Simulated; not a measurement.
CmTe (NiAs-type structure)

The computed numbers are results of PBEsol, scalar-relativistic (collinear spin) in a plane-wave PAW code at 420 eV, 8×8×4 k-mesh, Gaussian smearing of 0.05 eV; PAW files: the program's generated set soft_2.

Space group P6_3/mmc (No. 194). a = 4.141 Å, b = 4.141 Å, c = 7.939 Å, α = 90.00°, β = 90.00°, γ = 120.00°
```
atom  site  symmetry       x       y       z
  Cm    2a      -3m.  0.0000  0.0000  0.0000
  Te    2c      -6m2  0.3333  0.6667  0.2500
```

This is a trial structure: such lanthanide and actinide compounds mostly take the rock-salt structure.

Magnetic state: ferromagnetic, site spin moments Cm 6.75 μB.

Task: Which orbitals carry the states at the Fermi level, and how many states are there?

Result: Within 0.1 eV of it: Cm 5f 48 %, Cm 6d 46 % (shares among the projected shells). The Fermi level sits on a steep edge: the density of states is 4.1, 7.2 and 5.9 states/eV per cell at −0.1, 0 and +0.1 eV.

Density of states (tetrahedra, averaged over 0.5 eV; states/eV per cell of 4 atoms; energy in eV from the Fermi level; projections on Löwdin-orthogonalised atomic orbitals, summed over sites):

```csv
E,total,Cm 5f up,Cm 5f down,Te 5p,Cm 6d up,Cm 6d down
-6.10,0.1,0.0,0.0,0.1,0.0,0.0
-5.60,1.2,0.0,0.0,0.6,0.2,0.1
-5.10,2.8,0.1,0.0,1.6,0.3,0.2
-4.60,3.0,0.2,0.0,1.8,0.3,0.3
-4.10,5.1,1.4,0.0,2.6,0.6,0.3
-3.60,7.3,3.6,0.1,2.6,0.3,0.5
-3.10,24.9,20.5,0.1,2.9,0.5,0.6
-2.60,5.5,1.5,0.1,2.8,0.6,0.4
-2.10,1.5,0.3,0.1,0.8,0.3,0.0
-1.60,0.4,0.1,0.0,0.2,0.1,0.0
-1.10,0.4,0.0,0.0,0.1,0.2,0.0
-0.60,1.1,0.0,0.0,0.1,0.7,0.2
-0.10,4.7,0.0,1.8,0.2,1.3,1.1
0.40,23.7,0.0,21.4,0.2,0.9,0.8
0.90,4.7,0.0,2.7,0.2,0.9,0.6
1.40,3.3,0.0,0.6,0.2,1.1,1.0
1.90,3.0,0.0,0.2,0.2,1.3,0.7
2.40,3.3,0.0,0.2,0.2,1.2,0.9
2.90,4.3,0.0,0.2,0.3,1.5,1.1
3.40,4.5,0.0,0.1,0.4,1.7,1.1
3.90,4.7,0.0,0.1,0.5,1.4,1.4
```

Without a U the 5f levels of Cm lie too near the Fermi level, so their share of the states there, and what hangs on it, is overstated. For elements this heavy, spin–orbit coupling would shift levels and gaps; it isn't included here. The run wasn't fully tested for a lower electronic state. The program found that the saved state from which it went on wasn't the lowest. Site moments are of spin, integrated over atomic spheres. No antiparallel order was tried.

Run time: the run behind this (4 atoms in its input, 2 SCF iterations) needed 51 s (wall time) on 4 threads (processor not recorded). The program was a development build.
